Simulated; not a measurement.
Relaxed-ion elastic tensor of Sr$_{3}$SbN (anti-perovskite, space group No. 221) in GPa (Voigt order), DFT-PBEsol with PAW potentials; density 4.90 g/cm³, 27.03 Å³ per atom.

```
      1     2     3     4     5     6
-  ----  ----  ----  ----  ----  ----
1   111  20.1  20.1   0.0   0.0   0.0
2  20.1   111  20.1   0.0   0.0   0.0
3  20.1  20.1   111   0.0   0.0   0.0
4   0.0   0.0   0.0  39.0   0.0   0.0
5   0.0   0.0   0.0   0.0  39.0   0.0
6   0.0   0.0   0.0   0.0   0.0  39.0
```

Question: Is the crystal mechanically stable?

Answer: Yes: the smallest eigenvalue of C is 39.0 GPa.

Question: Work out the Voigt, Reuss and Hill averages.

Answer: K_V = 50.4, K_R = 50.4, K_H = 50.4; G_V = 41.5, G_R = 41.3, G_H = 41.4 GPa.

Question: Give Young's modulus, Poisson's ratio, Pugh's ratio and the universal anisotropy index.

Answer: E = 9KG/(3K + G) = 97.5 GPa; ν = 0.18; K/G = 1.22 (brittle by the Pugh limit of 1.75); A_U = 5G_V/G_R + K_V/K_R − 6 = 0.03.

Question: Estimate the sound speeds and the Debye temperature.

Answer: v_l = √((K + 4G/3)/ρ) = 4640 m/s, v_t = √(G/ρ) = 2910 m/s, mean 3200 m/s; Θ = (h/k)(3n/4πV)^(1/3) v_m = 318 K.

Question: Give the Zener ratio and Young's modulus along [100], [110] and [111].

Answer: A = 2C44/(C11 − C12) = 0.86; 1/E = S11 − 2(S11 − S12 − S44/2)Γ with Γ = 0, 1/4, 1/3 gives 105, 95.6, 92.9 GPa.

Question: Solve the Christoffel equation for the three sound speeds along [100], [110], [111].

Answer: Eigenvalues of C_ijkl n_j n_l equal ρv². In km/s, slowest first: [100] 2.82, 2.82, 4.76; [110] 2.82, 3.04, 4.62; [111] 2.97, 2.97, 4.57.

Space group Pm-3m (anti-perovskite). The workflow started from a Materials Project entry (that database holds measured and hypothetical structures alike); the Crystallography Open Database copy checked does not list it. Its standing as an ambient phase is unchecked. The PBEsol relaxation kept the symmetry of its start; whether a distortion lowers the energy is not shown. Spin–orbit coupling is left out wherever it is not named.

Potentials: the later of the program's two PAW sets.
